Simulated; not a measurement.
Level: r2SCAN, no spin polarisation; 500 eV; 7×7×4 Γ-centred mesh; fermi-dirac occupations (width 0.1 eV); the program, fixed geometry.

Computed maps in the lattice plane spanned by a (left to right, 3.89 Å, 12 points from zero) and b (bottom to top, 3.89 Å, 12 points from zero), 90° apart, at height 0.000 along c. The fields are smooth PAW ones with compensation charges, not the true ones near nuclei.

Valence density. Digits on a logarithmic scale: 0 up to 0.03 e/Å³, each further digit a factor of 1.6, 9 from 1.3 e/Å³ up:
```
568986544544
689998645554
699999655555
689998645554
568986544544
456665456665
544544568986
645554689998
655555699999
645554689998
544544568986
456665456665
```

ELF. Ten even steps from '0' (0.05) to '9' (0.82):
```
179997100000
499799401210
597279502320
499799401210
179997100000
014541014541
100000179997
401210499799
502320597279
401210499799
100000179997
014541014541
```

Question: The cell is ThSO. Which atoms lie within 0.2 Å of this plane, and where (fractions of a and b)?

Answer: O at (0.75, 0.25), O at (0.25, 0.75). The whole cell:
```
Th S O
1.0
     3.88733    0.00000    0.00000
     0.00000    3.88733    0.00000
     0.00000    0.00000    6.79218
Th S O
2 2 2
Direct
  0.25000 0.25000 0.18955
  0.75000 0.75000 0.81045
  0.25000 0.25000 0.63670
  0.75000 0.75000 0.36330
  0.75000 0.25000 0.00000
  0.25000 0.75000 0.00000
```

Origin: a known structure type with other elements, at an estimated volume, so it need not be a known compound. Caveats: atoms or cell far from equilibrium.

Run time: the run behind this (6 atoms in its input) took 60 s (wall time) on one thread (processor not recorded). The program was a development build.
